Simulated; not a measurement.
CuI (zinc blende, F-43m) at seven volumes, LDA in a plane-wave PAW code, scaled uniformly. One row is withheld.

```tsv
V (Å³/atom)	P (GPa)	gap on the k-mesh (eV)
22.904	6.81	1.53
23.659	4.11	1.42
24.414	1.87	1.32
25.169	0.00	1.23
25.924	-1.55	1.14
26.679	-2.85	1.06
27.434	?	?
```

### Question
Fit the shown pressures and predict the withheld one.

### Answer
Third-order Birch–Murnaghan: P = (3/2)B₀(x^(7/2) − x^(5/2))[1 + (3/4)(B′ − 4)(x − 1)] with x = (V₀/V)^(2/3). Least squares on the six rows gives V₀ = 25.170 Å³/atom, B₀ = 56.72 GPa, B′ = 5.10. At V = 27.434, x = 0.9442 and P = -3.92 GPa. The run itself gave -3.92 GPa.

### Question
Do the same for the gap.

### Answer
A parabola in y = ln(V/V₀) gives E_g = 1.23 + (-3.0)y + (2)y² eV; at y = 0.0861 that is 0.99 eV. The run gave 0.98 eV.

The LDA relaxation kept the symmetry of its start. The run is not spin-polarised. Scalar-relativistic: spin–orbit coupling is off unless named, which matters more the heavier the elements.

Potentials: the earlier of the program's two PAW sets. The files were generated under PBE; for other functionals the program regenerates the frozen cores, and for LDA and PBEsol the local potential too.
